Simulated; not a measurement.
# Property card for MgSe

MgSe:
```cif
data_Mg2Se2
_chemical_formula_sum 'Mg2 Se2'
_space_group_name_H-M_alt 'P63mc'
_space_group_IT_number 186
_space_group_name_Hall 'P 6c -2c'
_cell_length_a 4.22189
_cell_length_b 4.22189
_cell_length_c 6.81468
_cell_angle_alpha 90.000
_cell_angle_beta 90.000
_cell_angle_gamma 120.000
loop_
_atom_site_label
_atom_site_type_symbol
_atom_site_symmetry_multiplicity
_atom_site_Wyckoff_symbol
_atom_site_fract_x
_atom_site_fract_y
_atom_site_fract_z
_atom_site_occupancy
Mg1 Mg 2 b 0.66667 0.33333 0.49819 1
Se1 Se 2 b 0.33333 0.66667 0.37681 1
```

Space group P6_3mc (No. 186), wurtzite; conventional cell a = b = 4.222 Å, c = 6.815 Å, α = β = 90.00°, γ = 120.00°.

Method: plane-wave PAW r²SCAN. Geometry: relaxed at this level of theory. Other levels are named where they apply.

**Cell and energy**

- Volume per atom: 26.30 Å³
- Density: 3.26 g/cm³
- Formation energy from the elements (no fitted shifts): -1.47 eV/atom

**Electronic structure**

- Band gap: 3.35 eV (direct)
- Valence-band maximum: at Γ
- Conduction-band minimum: at Γ
- Electron effective mass: 0.21, 0.22, 0.22 mₑ (principal values)
- Electron effective mass with spin–orbit coupling: 0.21, 0.22, 0.22 mₑ (principal values)
- Hole effective mass: 0.21, 3.3, 3.3 mₑ (principal values)
- HSE06 gap on the r²SCAN cell: 3.64 eV
- Gap with spin–orbit coupling: 3.25 eV

**Mechanics**

Bulk modulus (Birch–Murnaghan fit): 49.5 GPa
Pressure derivative B′: 4.0

**Charges**

- Bader charges = Mg +1.65, Se -1.65 e

The workflow started from a Materials Project entry (that database holds measured and hypothetical structures alike); the Crystallography Open Database copy checked does not list it. COD files the formula under space group No. 225. Whether it is the stable phase at ambient conditions was not checked. The cell was relaxed with r²SCAN under the symmetry of its start; its stability against distortions is not shown here. The references are the lowest solids computed at this level, not always the standard phases. Spin–orbit coupling is left out wherever it is not named.

Potentials: the later of the program's two PAW sets.
